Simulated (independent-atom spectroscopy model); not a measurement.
## X-ray fluorescence of Gd₂Ti₂O₇

Material: Gd₂Ti₂O₇, density 6.564 g/cm³ (from a DFT-relaxed cell). Simulated primary fluorescence of a thick homogeneous sample (Sherman equation, xraylib cascade cross sections); no secondary enhancement or detector response. Only a fixed set of main lines is modelled (Kα, Kβ; from Sc Lℓ, Lη, Lα, Lβ1-4,6,15, Lγ1-3; from Gd Mα and Mβ, which are rough), and Siegbahn partners within 80 eV are merged at their weighted mean. Lines under 1 keV or 0.3 % are left out.

Conditions: 40 keV photons, incidence 60°, take-off 40° from the surface.

```
energy (keV)  assignment  relative intensity  depth (μm)
       1.185    Gd Mα1,2                0.54        0.42
       4.509    Ti Kα1,2                24.9         3.0
       4.932    Ti Kβ1,3                 4.1         3.8
       5.362       Gd Lℓ                 3.0         3.2
       6.050       Gd Lη                 1.8         4.4
       6.054    Gd Lα1,2               100.0         4.4
       6.687      Gd Lβ4                32.2         5.7
       6.713      Gd Lβ1                88.1         5.8
       6.832      Gd Lβ3                48.6         6.0
       6.867      Gd Lβ6                 1.3         6.1
       7.102   Gd Lβ2,15                25.5         6.6
       7.790      Gd Lγ1                11.0         4.1
       8.098    Gd Lγ2,3                11.7         3.5
```

The depth is the 1/e sampling depth of each line in this geometry.

Question: How do the shares of the listed intensity compare with the atomic fractions?

Answer: Gd: 91.8 % of the intensity, 18.2 % of the atoms; Ti: 8.2 % of the intensity, 18.2 % of the atoms. Excitation, fluorescence yield and absorption in the matrix differ from line to line. No peak is listed for O (not excited, outside the range or under the cut).
